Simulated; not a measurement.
### Question
Free-standing sheets of Bi, P-4m2 layer and SrZr2O5, perovskite (001) sheet AB2X5 layer are relaxed with the unnamed program at the r²SCAN+D4 level (PAW). Aligned at the vacuum level, what band offsets and what type of junction result?

### Answer
Bi: VBM -4.63, CBM -3.05 eV; SrZr2O5: VBM -4.35, CBM -1.17 eV. Valence offset 0.28 eV (SrZr2O5 higher), conduction offset 1.89 eV (Bi lower): type II (staggered).

Natural alignment of Kohn–Sham levels: no interface dipole, strain or quasiparticle shift.

All cells were relaxed under the symmetry of their starts (and spin orders); stability against distortions was not tested throughout. Rows with no word on spin ran without spin polarisation. Scalar-relativistic: spin–orbit coupling is off unless named, which matters more the heavier the elements. Constructed layers (a layer type filled with these elements): Bi, P-4m2 layer; SrZr2O5, perovskite (001) sheet AB2X5 layer.

Potentials: the later of the program's two PAW sets.

Edges and masses are those of Kohn–Sham bands, whose gap is no quasiparticle gap.
